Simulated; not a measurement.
Method: DFT PBE, scalar-relativistic, plane waves, PAW. All cells share a 420 eV cutoff and Γ-centred k meshes spaced at most about 0.3 Å⁻¹ (about 0.25 or finer for metals, 2π included). No spin polarisation.

Temperature and zero-point effects are left out.

Two relaxed structures of LaGe₂I:

A.

```yaml
crystal:
  lattice:
    - [2.70329, 1.56075, 5.44974]
    - [-2.70329, 1.56075, 5.44974]
    - [0.00000, -3.12150, 5.44974]
  atoms:
    - { symbol: La, position: [0.20825, 0.20825, 0.20825] }
    - { symbol: Ge, position: [0.40334, 0.40334, 0.40334] }
    - { symbol: Ge, position: [0.54405, 0.54405, 0.54405] }
    - { symbol: I, position: [0.00437, 0.00437, 0.00437] }
```

B.

```yaml
crystal:
  lattice:
    - [4.19773, -3.03540, 0.00000]
    - [4.19773, 3.03540, 0.00000]
    - [-0.50424, 0.00000, 6.33686]
  atoms:
    - { symbol: La, position: [0.00000, 0.00000, 0.00000] }
    - { symbol: Ge, position: [0.63766, 0.63766, 0.98759] }
    - { symbol: Ge, position: [0.36234, 0.36234, 0.01241] }
    - { symbol: I, position: [0.00000, 0.00000, 0.50000] }
```

**Question.** Which form is favoured at zero pressure, and by what margin per atom?

**Answer.** B is lower, by 50 meV/atom. A has space group R3m (No. 160), 34.5 Å³/atom and a gap of 0.38 eV on its mesh; B has space group C2/m (No. 12), 40.4 Å³/atom and no gap. Counting Ge or I atoms around La (for each partner element, those within 1.25 times its shortest distance or 1.15 times the sum of covalent radii, where it is the nearest in units of that sum or under 1.3), A has La 11 and B has La 8. A and B both hold Ge–Ge pairs. The lower one is the more open, so pressure narrows the difference. In A, around La lie 4 Ge at 3.12–3.19 Å, 1 I at 3.33 Å, 3 I at 3.77 Å and 3 Ge at 3.85 Å; Ge on its first site has 1 Ge at 2.30 Å, 1 La at 3.19 Å, 3 I at 3.30 Å and 3 La at 3.85 Å; I is surrounded by 3 Ge at 3.30 Å, 1 La at 3.33 Å, 3 Ge at 3.75 Å and 3 La at 3.77 Å; 1 more site not described. In B, around La lie 2 Ge at 3.04 Å, 2 I at 3.18 Å and 4 Ge at 3.25 Å; Ge has 1 Ge at 2.33 Å, 1 La at 3.04 Å and 2 La at 3.25 Å; I has 2 La at 3.18 Å. Both come from invented guesses.

Spin–orbit coupling, which can matter for I, is left out. Kohn–Sham gaps at this level usually fall short of measured ones. The missing spin–orbit coupling can work the other way here. Cells relaxed within their symmetry can be saddle points.
